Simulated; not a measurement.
# CrB-type ThMg

The computed numbers are results of PBEsol, scalar-relativistic (no spin polarisation) in a plane-wave PAW code at 420 eV, Γ-centred 10×10×6 mesh, 0.05 eV Gaussian smearing. The datasets are the program's generated set soft_2.

```xyz
4
Lattice="1.6894 -6.5191 0.0000 1.6894 6.5191 0.0000 0.0000 0.0000 4.9715" Properties=species:S:1:pos:R:3 pbc="T T T"
Th    1.6894   -4.1525    1.2429
Th    1.6894    4.1525    3.7286
Mg    1.6894   -0.7769    1.2429
Mg    1.6894    0.7769    3.7286
```

The cell came from substitution into a structure type; no database entry of this phase was matched, which doesn't show that none exists.

Q: Which orbitals carry the states at the Fermi level, and how many states are there?

A: Within 0.1 eV of it: Th 6d 61 %, Th 5f 26 % (shares among the projected shells; no valence p shell of Th is among them). The density of states at the Fermi level is about 3.6 states/eV per cell, averaged over 0.3 eV.

Density of states (tetrahedra, averaged over 0.4 eV; states/eV per cell of 4 atoms; energy in eV from the Fermi level; projections on Löwdin-orthogonalised atomic orbitals, summed over sites):

| E | total | Th 5f | Th 6d | Mg 3s | Th 7s | Th 6p |
| --- | --- | --- | --- | --- | --- | --- |
| -5.65 | 0.1 | 0.0 | 0.0 | 0.0 | 0.0 | 0.0 |
| -5.25 | 0.3 | 0.0 | 0.0 | 0.1 | 0.1 | 0.0 |
| -4.85 | 0.5 | 0.0 | 0.0 | 0.2 | 0.2 | 0.0 |
| -4.45 | 0.8 | 0.0 | 0.1 | 0.4 | 0.2 | 0.0 |
| -4.05 | 1.0 | 0.0 | 0.2 | 0.5 | 0.2 | 0.0 |
| -3.65 | 1.1 | 0.0 | 0.3 | 0.5 | 0.2 | 0.0 |
| -3.25 | 1.7 | 0.0 | 0.7 | 0.6 | 0.3 | 0.0 |
| -2.85 | 2.0 | 0.0 | 1.0 | 0.6 | 0.2 | 0.0 |
| -2.45 | 2.7 | 0.1 | 1.6 | 0.5 | 0.4 | 0.1 |
| -2.05 | 2.0 | 0.1 | 1.3 | 0.1 | 0.4 | 0.0 |
| -1.65 | 3.6 | 0.2 | 2.5 | 0.2 | 0.5 | 0.1 |
| -1.25 | 4.0 | 0.3 | 2.9 | 0.2 | 0.4 | 0.1 |
| -0.85 | 3.2 | 0.3 | 2.2 | 0.1 | 0.2 | 0.1 |
| -0.45 | 4.6 | 0.7 | 2.9 | 0.2 | 0.3 | 0.1 |
| -0.05 | 3.9 | 0.9 | 2.2 | 0.2 | 0.2 | 0.1 |
| 0.35 | 4.5 | 1.4 | 2.2 | 0.2 | 0.2 | 0.1 |
| 0.75 | 5.9 | 2.6 | 2.2 | 0.3 | 0.3 | 0.1 |
| 1.15 | 7.3 | 4.6 | 1.8 | 0.2 | 0.1 | 0.1 |
| 1.55 | 8.5 | 6.6 | 1.2 | 0.1 | 0.1 | 0.0 |
| 1.95 | 12.5 | 10.1 | 1.4 | 0.1 | 0.3 | 0.1 |
| 2.35 | 13.8 | 11.7 | 1.4 | 0.1 | 0.2 | 0.1 |
| 2.75 | 16.5 | 14.3 | 1.5 | 0.1 | 0.1 | 0.0 |
| 3.15 | 9.6 | 7.4 | 1.7 | 0.1 | 0.0 | 0.0 |
| 3.55 | 7.4 | 3.6 | 2.8 | 0.2 | 0.1 | 0.0 |
| 3.95 | 3.5 | 1.2 | 1.7 | 0.1 | 0.1 | 0.0 |
| 4.35 | 5.0 | 1.3 | 2.1 | 0.4 | 0.4 | 0.0 |
| 4.75 | 3.6 | 0.6 | 1.4 | 0.5 | 0.2 | 0.0 |
| 5.15 | 2.0 | 0.2 | 0.6 | 0.3 | 0.1 | 0.0 |

No spin–orbit coupling, a notable omission for heavy elements.

The PBEsol single point behind this (4 atoms in its input) took 24 s (wall time) on 4 threads (processor not recorded). The program was a development build.
